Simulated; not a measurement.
## A decomposition energy, worked out: ScSi5

The calculation used an electronic-structure code, DFT PBE, scalar-relativistic, plane waves, PAW. All cells share a 420 eV cutoff and Γ-centred k meshes spaced at most about 0.3 Å⁻¹ (about 0.25 or finer for metals, 2π included). No spin polarisation.

The zero of energy is the elements' standard structures at the same level; no fitted shifts are applied.

Temperature and zero-point effects are left out.

A trial structure of ScSi5 (reached from: 4-connected net of one element, guests in its cages; relaxed: space group P-4m2 (No. 115), a = 5.144 Å, c = 5.158 Å) has a formation energy of 0.190 eV/atom. It holds Si–Si bonds in all directions (shortest 2.28 Å). At its composition the lowest mixture among the elements and 3 reference phases computed alike (others may be missing) consists of these:

```json
{"phase": "Si (solid)", "source": "element", "ΔE_f (eV/atom)": "-0.001"}
{"phase": "ScSi (Cmcm)", "source": "Materials Project", "ΔE_f (eV/atom)": "-0.839"}
```

The lowest database cell of Si (-0.001) lies slightly below the reference, hence the non-zero entry.

Task: Write the balanced decomposition and find its energy per atom, per formula unit and per mole of formula units.

Result: Balancing Sc and Si gives ScSi5 → 4 Si + ScSi. The left side holds 6 atoms, and the products take 4/6 (Si) and 2/6 (ScSi) of them. The mixture therefore lies at 4/6 × (-0.001) + 2/6 × (-0.839) = -0.280 eV/atom. The reaction energy is -0.280 − (0.190) = -0.470 eV/atom. Times 6 atoms that is -2.820 eV per ScSi5, and times 96.485 it is -272 kJ per mole of ScSi5. Decomposition is downhill, so the trial structure is unstable against this mixture.
